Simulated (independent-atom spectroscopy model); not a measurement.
## X-ray reflectivity of InP / SnO₂ / Cr / GaN

Simulated: specular X-ray reflectivity by Parratt recursion with Névot-Croce roughness and Henke factors; no beam divergence or background; θ is the grazing angle of incidence, not 2θ. Photon energy 8047.8 eV; layers from the top.

```csv
layer,density (g/cm³),thickness (nm),roughness of its top (nm)
InP,4.56,2.77,0.59
SnO₂,6.07,2.69,0.9
Cr,6.42,7.35,0.9
GaN,6.15,substrate,0.26
```

| θ (°) | log₁₀ R |
| --- | --- |
| 0.1 | -0.02 |
| 0.15 | -0.04 |
| 0.2 | -0.06 |
| 0.25 | -0.09 |
| 0.3 | -0.14 |
| 0.35 | -0.53 |
| 0.4 | -1.00 |
| 0.45 | -1.55 |
| 0.5 | -2.21 |
| 0.55 | -2.63 |
| 0.6 | -2.62 |
| 0.65 | -2.68 |
| 0.7 | -2.90 |
| 0.75 | -3.24 |
| 0.8 | -3.49 |
| 0.85 | -3.45 |
| 0.9 | -3.37 |
| 0.95 | -3.40 |
| 1 | -3.56 |
| 1.05 | -3.85 |
| 1.1 | -4.18 |
| 1.15 | -4.24 |
| 1.2 | -4.10 |
| 1.25 | -4.03 |
| 1.3 | -4.10 |
| 1.35 | -4.29 |
| 1.4 | -4.57 |
| 1.45 | -4.79 |
| 1.5 | -4.73 |
| 1.55 | -4.61 |
| 1.6 | -4.59 |
| 1.65 | -4.69 |
| 1.7 | -4.93 |
| 1.75 | -5.32 |
| 1.8 | -5.68 |
| 1.85 | -5.54 |
| 1.9 | -5.35 |
| 1.95 | -5.31 |
| 2 | -5.44 |
| 2.05 | -5.76 |
| 2.1 | -6.39 |
| 2.15 | -6.81 |
| 2.2 | -6.20 |
| 2.25 | -5.95 |
| 2.3 | -5.92 |
| 2.35 | -6.09 |
| 2.4 | -6.49 |
| 2.45 | -7.50 |
| 2.5 | -7.47 |
| 2.55 | -6.70 |
| 2.6 | -6.48 |
| 2.65 | -6.49 |
| 2.7 | -6.68 |
| 2.75 | -7.11 |
| 2.8 | -7.92 |
| 2.85 | -7.60 |
| 2.9 | -7.13 |
| 2.95 | -6.97 |
| 3 | -7.01 |
| 3.05 | -7.20 |

The reflectivity stays below one half from 0.35° on. Away from its ends the grid shows 7 minima deeper than 0.02 in log₁₀ R, and log₁₀ R is -7.2 at 3.05°.
